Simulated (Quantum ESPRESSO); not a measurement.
# Kohn-Sham bands of Si (diamond)

```
CELL_PARAMETERS angstrom
      0.00000     2.72185     2.72185
      2.72185     0.00000     2.72185
      2.72185     2.72185     0.00000
ATOMIC_POSITIONS crystal
  Si 0.75000 0.75000 0.75000
  Si 0.50000 0.50000 0.50000
```

Cell from Materials Project (mp-149), symmetrised, no further relaxation. This is the element's usual structure. Computed values, not measurements, from PBEsol: Quantum ESPRESSO (norm-conserving PseudoDojo potentials, cutoff 29 Ry, no spin polarisation, no spin-orbit coupling) on a Γ-centred 4×4×4 mesh, then Wannier90. Density: 10×10×10 mesh, Gaussian smearing 0.01 Ry.

The lattice is scaled uniformly by ε, fractional positions fixed; Kohn-Sham values from pw.x, the row at 1.0 % withheld:

| ε (%) | gap (eV) | width of the top valence group (eV) | direct gap at Γ (eV) | direct gap at K (eV) |
|---|---|---|---|---|
| -2.0 | 0.365 | 12.370 | 2.535 | 3.586 |
| -1.0 | 0.424 | 12.152 | 2.523 | 3.562 |
| 0.0 | 0.479 | 11.943 | 2.511 | 3.537 |
| 1.0 | ? | ? | ? | ? |
| 2.0 | 0.574 | 11.546 | 2.485 | 3.480 |

Problem. Fit y = y₀ + bε + cε² to the rows at -2.0, 0 and 2.0 %, check it on the fourth row, and predict the withheld one.

Solution. 
- gap (eV): b = (0.574 − 0.365)/4 = 0.0522, c = (0.574 + 0.365 − 2×0.479)/8 = -0.00238. Check at -1.0 %: 0.424 for 0.424. Prediction 0.529; the run gives 0.528.
- width of the top valence group (eV): b = (11.546 − 12.370)/4 = -0.2060, c = (11.546 + 12.370 − 2×11.943)/8 = 0.00375. Check at -1.0 %: 12.153 for 12.152. Prediction 11.741; the run gives 11.741.
- direct gap at Γ (eV): b = (2.485 − 2.535)/4 = -0.0125, c = (2.485 + 2.535 − 2×2.511)/8 = -0.00025. Check at -1.0 %: 2.523 for 2.523. Prediction 2.498; the run gives 2.499.
- direct gap at K (eV): b = (3.480 − 3.586)/4 = -0.0265, c = (3.480 + 3.586 − 2×3.537)/8 = -0.00100. Check at -1.0 %: 3.562 for 3.562. Prediction 3.510; the run gives 3.509.
